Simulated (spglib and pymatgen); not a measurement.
```cif
data_GeNi3
_chemical_formula_sum 'Ni3 Ge1'
_space_group_name_H-M_alt 'Pm-3m'
_space_group_IT_number 221
_space_group_name_Hall '-P 4 2 3'
_cell_length_a 3.53033
_cell_length_b 3.53033
_cell_length_c 3.53033
_cell_angle_alpha 90.000
_cell_angle_beta 90.000
_cell_angle_gamma 90.000
loop_
_atom_site_label
_atom_site_type_symbol
_atom_site_symmetry_multiplicity
_atom_site_Wyckoff_symbol
_atom_site_fract_x
_atom_site_fract_y
_atom_site_fract_z
_atom_site_occupancy
Ni1 Ni 3 c 0.00000 0.50000 0.50000 1
Ge1 Ge 1 a 0.00000 0.00000 0.00000 1
```

Do the factor-group analysis of the Γ-point phonons.

Point group m-3m, 4 atoms in the primitive cell, 12 modes. Γ = 3T1u + T2u. Acoustic: T1u. IR active: 2T1u. Raman active: none. Silent: T2u. (Labels as in phonopy's character tables, standard setting.)

Can this crystal be polar, piezoelectric or chiral, and how many independent tensor components has it?

Point group: m-3m
Centre of inversion: yes
Chiral (Sohncke) group: no
Spontaneous polarisation: forbidden
Dielectric tensor: 1 independent; non-zero ε11, ε22, ε33
Piezoelectric tensor: all zero
Elastic tensor: 3 independent; non-zero C11, C12, C13, C22, C23, C33, C44, C55, C66

(Cartesian frame: a along x, b in the xy plane; Voigt indices.)

Structure: Materials Project mp-21008, relaxed with DFT. Analysis: spglib and pymatgen, 0.01 Å.
